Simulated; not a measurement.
A starting guess for Ge2W:

```xyz
6
Lattice="-3.4132 3.4132 2.7464 3.4132 -3.4132 2.7464 3.4132 3.4132 -2.7464" Properties=species:S:1:pos:R:3 pbc="T T T"
Ge     1.0786     4.4917     0.0000
Ge     1.0786     2.3346     2.7464
Ge     2.3346     1.0786     0.0000
Ge     2.3346    -1.0786     2.7464
W      0.0000     0.0000     1.3732
W      0.0000     0.0000     4.1195
```

Problem. What pressure and largest force component does DFT-PBE with PAW potentials find here?

Solution. -19.2 GPa and 0.23 eV/Å.

Problem. Cell and atoms are relaxed under the start's symmetry. What changes?

Solution. The volume shrinks by 20.5 % and the energy changes by -369 meV/atom; space group I4/mcm. Structure at the end of this first relaxation, on a coarse k-mesh:
```xyz
6
Lattice="-3.1066 3.1066 2.6372 3.1066 -3.1066 2.6372 3.1066 3.1066 -2.6372" Properties=species:S:1:pos:R:3 pbc="T T T"
Ge     0.8961     4.0026     0.0000
Ge     0.8961     2.2105     2.6372
Ge     2.2105     0.8961     0.0000
Ge     2.2105    -0.8961     2.6372
W      0.0000     0.0000     1.3186
W      0.0000     0.0000     3.9557
```

The cell is a constructed one: a structure type filled with these elements; neither database checked (COD, Materials Project) lists it. COD files the formula under space group No. 139, so this cell is another polymorph or a model. Its standing as an ambient phase is unchecked. The cell was relaxed with PBE under the symmetry of its start; its stability against distortions is not shown here. No spin polarisation was allowed. Spin–orbit coupling is left out wherever it is not named.

Potentials: the later of the program's two PAW sets.
